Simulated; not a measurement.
## Bi4Se3 as a host for Li

All numbers below come from an electronic-structure code, DFT PBE+D3(BJ), scalar-relativistic, plane waves, PAW.

Cutoff 420 eV; k points 12×12×12 on the computed 7-atom cell (Γ-centred); Gaussian smearing, width 0.10 eV; no spin polarisation for the host; each changed cell takes a mesh and smearing chosen by its own gap and starts from the host's moments or customary ones, or runs without spin. Cells and atoms are relaxed to the nearest stationary point that keeps the symmetry of their start (forces under 0.02 to 0.04 eV/Å, stress under 0.1 to 0.2 GPa); energies are at zero smearing, without zero-point or thermal terms.

Relaxed host (gap on the mesh 0 eV):

```yaml
crystal:
  lattice:
    - [2.13480, 1.23253, 13.19830]
    - [-2.13480, 1.23253, 13.19830]
    - [0.00000, -2.46506, 13.19830]
  atoms:
    - { symbol: Bi, position: [0.14441, 0.14441, 0.14441] }
    - { symbol: Bi, position: [0.85559, 0.85559, 0.85559] }
    - { symbol: Bi, position: [0.28712, 0.28712, 0.28712] }
    - { symbol: Bi, position: [0.71288, 0.71288, 0.71288] }
    - { symbol: Se, position: [0.41812, 0.41812, 0.41812] }
    - { symbol: Se, position: [0.58188, 0.58188, 0.58188] }
    - { symbol: Se, position: [0.00000, 0.00000, 0.00000] }
```

Cases: (1) 2 Li in a 1×1×1 repeat of the cell, at (0.924 0.924 0.924), (0.076 0.076 0.076) in fractions of that repeat, 2.49 Å from the nearest atom of the relaxed host.

**Question.** Give the energy per Li taken from Li metal (negative: uptake is favourable), the mean voltage, the swelling and the final surroundings.

**Answer.**
```
case formula energy per Li (eV) mean voltage (V)  ΔV (%) principal strains (%) nearest host atoms of the first Li gap (eV)
   1  Li2Bi4Se3               -0.66              0.66   +17.1         +5.8 +5.8 +4.6                4 (BiSe) from 2.61 Å         0
```

Each ion keeps what symmetry its start has, so a lower place off a symmetric site can be missed, above all for H.

Voltages count 1 electron per Li and hold for the ions inside the host, not for its break-up into other phases.

Relaxed structure of case 1:

```xyz
9
Lattice="2.2587 1.3041 13.8088 -2.2587 1.3041 13.8088 0.0000 -2.6081 13.8088" Properties=species:S:1:pos:R:3 pbc="T T T"
Bi    0.0000    0.0000    6.1179
Bi    0.0000    0.0000   35.3085
Bi    0.0000    0.0000   12.3548
Bi    0.0000    0.0000   29.0716
Se    0.0000    0.0000   16.9446
Se    0.0000    0.0000   24.4818
Se    0.0000    0.0000    0.0000
Li    0.0000    0.0000   38.1391
Li    0.0000    0.0000    3.2872
```

Spin-orbit coupling is left out.

Cost: 2 runs of about 39 core-minutes in all, on Arm Neoverse V1 (shared hosts).